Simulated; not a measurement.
## Computed properties of TiGe2

TiGe2:
```cif
data_Ge16Ti8
_chemical_formula_sum 'Ti8 Ge16'
_space_group_name_H-M_alt 'Fddd :1'
_space_group_IT_number 70
_space_group_name_Hall 'F 2 2 -1d'
_cell_length_a 5.07675
_cell_length_b 8.66744
_cell_length_c 8.81449
_cell_angle_alpha 90.000
_cell_angle_beta 90.000
_cell_angle_gamma 90.000
loop_
_atom_site_label
_atom_site_type_symbol
_atom_site_symmetry_multiplicity
_atom_site_Wyckoff_symbol
_atom_site_fract_x
_atom_site_fract_y
_atom_site_fract_z
_atom_site_occupancy
Ti1 Ti 8 b 0.50000 0.50000 0.50000 1
Ge1 Ge 16 f 0.00000 0.16957 0.00000 1
```
(The calculation used a cell of 6 atoms; values per cell refer to that cell.)

Space group Fddd (No. 70); conventional cell a = 5.0767 Å, b = 8.6674 Å, c = 8.8145 Å, α = β = γ = 90.00°.

Method: plane-wave PAW PBE. Structure relaxed to zero pressure with the same functional. Other levels are named where they apply.

Cell and energy:

* **Volume per atom**: 16.16 Å³
* **Density**: 6.61 g/cm³
* **Formation energy from the elements (no fitted shifts)**: -0.42 eV/atom

Electronic structure:

Electronic character: metallic (no gap)
Density of states at the Fermi level: 0.36 states/eV per atom (mean over ±0.08 eV)

Mechanics:

- Bulk modulus (Birch–Murnaghan fit): 108 GPa
- Pressure derivative B′: 4.9

The first step of the workflow began from a Materials Project structure, measured or hypothetical; the Crystallography Open Database files this formula in space group No. 70, but the cells were not matched. Its standing as an ambient phase is unchecked. The PBE relaxation kept the symmetry of its start; its stability against distortions is not shown here. The run is not spin-polarised. The references are the lowest solids computed at this level, not always the standard phases. Scalar-relativistic: spin–orbit coupling is off unless named, which matters more the heavier the elements.

Potentials: the later of the program's two PAW sets.
